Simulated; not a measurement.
Relaxed-ion elastic tensor of C in space group P6_222 (No. 180; C on 3c) in GPa (Voigt order), PBEsol in a plane-wave PAW code; density 3.69 g/cm³, 5.40 Å³ per atom.

```
1200  87.7  71.0   0.0   0.0   0.0
87.7  1200  71.0   0.0   0.0   0.0
71.0  71.0  1170   0.0   0.0   0.0
 0.0   0.0   0.0   554   0.0   0.0
 0.0   0.0   0.0   0.0   554   0.0
 0.0   0.0   0.0   0.0   0.0   557
```

Problem. Is the crystal mechanically stable?

Solution. Yes: the smallest eigenvalue of C is 554 GPa.

Problem. Work out the Voigt, Reuss and Hill averages.

Solution. K_V = 448, K_R = 448, K_H = 448; G_V = 556, G_R = 556, G_H = 556 GPa.

Problem. Give Young's modulus, Poisson's ratio, Pugh's ratio and the universal anisotropy index.

Solution. E = 9KG/(3K + G) = 1180 GPa; ν = 0.06; K/G = 0.81 (brittle by the Pugh limit of 1.75); A_U = 5G_V/G_R + K_V/K_R − 6 = 0.00.

Problem. Estimate the sound speeds and the Debye temperature.

Solution. v_l = √((K + 4G/3)/ρ) = 17900 m/s, v_t = √(G/ρ) = 12300 m/s, mean 13400 m/s; Θ = (h/k)(3n/4πV)^(1/3) v_m = 2270 K.

Problem. How much does each axis shrink under pressure?

Solution. Linear compressibilities β_i = Σ_j S_ij (j = 1 to 3): x 0.73, y 0.73, z 0.76 per TPa.

The start of the workflow was typed in or built on a structure type; neither database checked (COD, Materials Project) lists it. It is not the phase usual at ambient conditions (space group No. 194, 227). Symmetry was held in the PBEsol relaxation; phonons on a q-mesh show no instability.

Potentials: the earlier of the program's two PAW sets. The files were generated under PBE; for other functionals the program regenerates the frozen cores, and for LDA and PBEsol the local potential too.
